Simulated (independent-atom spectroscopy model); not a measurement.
**Mg₂Cr₃GaS₈: X-ray fluorescence**

Material: Mg₂Cr₃GaS₈, density 3.272 g/cm³ (from a DFT-relaxed cell). Calculated with the Sherman equation for a thick sample under monochromatic light: primary fluorescence only, ideal detector. Only a fixed set of main lines is modelled (Kα, Kβ; from Sc Lℓ, Lη, Lα, Lβ1-4,6,15, Lγ1-3; from Gd Mα and Mβ, which are rough), and Siegbahn partners within 80 eV are merged at their weighted mean. Lines under 1 keV or 0.3 % are left out.

Conditions: 22.163 keV photons, incidence 45°, take-off 45° from the surface.

```
energy (keV)  assignment  relative intensity  depth (μm)
       2.307     S Kα1,2                 1.3         2.9
       5.412    Cr Kα1,2                31.0          10
       5.947    Cr Kβ1,3                 5.1          13
       9.243    Ga Kα1,2               100.0          22
      10.263    Ga Kβ1,3                17.9          28
```

The depth is the 1/e sampling depth of each line in this geometry.

**Question.** How do the shares of the listed intensity compare with the atomic fractions?

**Answer.** Ga: 75.9 % of the intensity, 7.1 % of the atoms; Cr: 23.2 % of the intensity, 21.4 % of the atoms; S: 0.9 % of the intensity, 57.1 % of the atoms. Excitation, fluorescence yield and absorption in the matrix differ from line to line. No peak is listed for Mg (not excited, outside the range or under the cut).
